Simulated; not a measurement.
**A decomposition energy, worked out: Mn3C**

Computed with DFT PBE, scalar-relativistic, plane waves, PAW. Settings: cutoff 420 eV, Γ-centred meshes spaced at most about 0.3 Å⁻¹, and about 0.25 Å⁻¹ or finer for metals (2π included), Gaussian smearing. Spin is collinear in cells that carry moments; the others ran without spin or lost their moments.

Formation energies are uncorrected and refer to the elements' standard structures at the same level.

Temperature and zero-point effects are left out. The reference form of C is held partly by dispersion forces, which this level lacks. The magnetic state reached may not be the lowest.

A trial structure of Mn3C (reached from: Cr3Os type (Pm-3n), changed on relaxing; relaxed: space group Ama2 (No. 40), a = 4.622 Å, b = 8.291 Å, c = 4.018 Å) has a formation energy of 0.317 eV/atom. At its composition the lowest mixture among the elements and 4 reference phases computed alike (others may be missing) consists of these:

| phase | source | ΔE_f (eV/atom) |
| --- | --- | --- |
| C (solid) | element | 0.000 |
| Mn23C6 (Fm-3m) | Materials Project | -0.082 |

Question: Write the balanced decomposition and find its energy per atom, per formula unit and per mole of formula units.

Answer: Balancing Mn and C gives 23 Mn3C → 5 C + 3 Mn23C6. The left side holds 92 atoms, and the products take 5/92 (C) and 87/92 (Mn23C6) of them. The mixture therefore lies at 5/92 × (0.000) + 87/92 × (-0.082) = -0.078 eV/atom. The reaction energy is -0.078 − (0.317) = -0.395 eV/atom. Times 4 atoms that is -1.580 eV per Mn3C, and times 96.485 it is -152 kJ per mole of Mn3C. Decomposition is downhill, so the trial structure is unstable against this mixture.
